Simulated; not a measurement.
MnGe (rock salt), relaxed with r²SCAN (plane waves, PAW): a = 5.102 Å, b = 5.102 Å, c = 5.102 Å, α = 90.00°, β = 90.00°, γ = 90.00°.

```
Item                                                                            Value
---------------------------  --------------------------------------------------------
ΔH_f (eV/atom)                                                                   0.04
spin order and moments (μB)  ferromagnetic; net 1.58 per atom; largest site about 3.7
```

Q: The same phase is relaxed and computed with PBE in the same code. What are the cell and these values now?

A: a = b = c = 5.0621 Å, α = β = γ = 90.00°.

- ΔH_f (eV/atom) = 0.18
- spin order and moments (μB) = ferromagnetic; net 1.49 per atom; largest site about 3.3

Spin orders computed, not proven ground states: MnGe, rock salt with r²SCAN ferromagnetic; MnGe, rock salt with PBE ferromagnetic. Constructed cells (a structure type filled with these elements, in neither database checked): MnGe, rock salt. With both functionals the formation energy is positive, so this phase is unstable against the elements. All cells were relaxed under the symmetry of their starts (and spin orders); stability against distortions was not tested throughout. Spin–orbit coupling is left out wherever it is not named.

Potentials: the later of the program's two PAW sets.

The program is a plane-wave DFT code.

Formation energies count from the lowest solids of the elements computed at the same level, not from gases.

The manganese reference with r²SCAN is an antiferromagnetic Cmcm phase, not α-Mn (plain r²SCAN puts it about 0.13 eV/atom below the α-Mn state found). With PBE it is α-Mn, so the two formation energies count from different manganese phases.
